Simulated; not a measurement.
**TlF: how the result moves with the method**

Structure: TlF in a typed cell, space group I4mm, 2 atoms, 20.80 Å³ an atom.

```
Tl F
1.0
     0.00000    2.75000    2.75000
     2.75000    0.00000    2.75000
     2.75000    2.75000    0.00000
Tl F
1 1
Direct
  0.00000 0.00000 0.00000
  0.39091 0.39091 0.60909
```

Calculated by all-electron full-potential LAPW: PBE, scalar-relativistic, point nuclei, basis target 0.25 meV an atom. Sampling: 3×3×3 Γ-centred k-points, Fermi–Dirac smearing of 0.05 eV. No spin polarisation. This is a sparse mesh, and the values belong to it. Atoms are numbered as listed.

(1) Predict forces, stress and pressure.

(2) Against the first run, what changes with Dirac core shells (Tl 2p 3d 3p)?

Results:

(1) 
```
atom  Fx (eV/Å)  Fy (eV/Å)  Fz (eV/Å)
 Tl1      0.000      0.000     -1.941
  F2      0.000      0.000      1.941
```

Pressure 9.62 GPa; stress xx yy zz yz xz xy (GPa, compression positive): 4.62 4.62 19.64 0.00 0.00 0.00.

(2) The pressure goes from 9.62 to 9.64 GPa (+0.016), and the forces change by 0.002 eV/Å (r.m.s. over the atoms).

Of two timed runs behind this (PBE single point; inputs of 2 atoms), the shorter took 8 s of wall time and the longer 17 s, on one thread (processor not recorded). Launch command: `dft run in.yaml --backend cpu --pin off --plain --threads 1 --events-out e.ndjson --runs-dir o`. The hosts were shared, so the times are rough. The program was a development build.
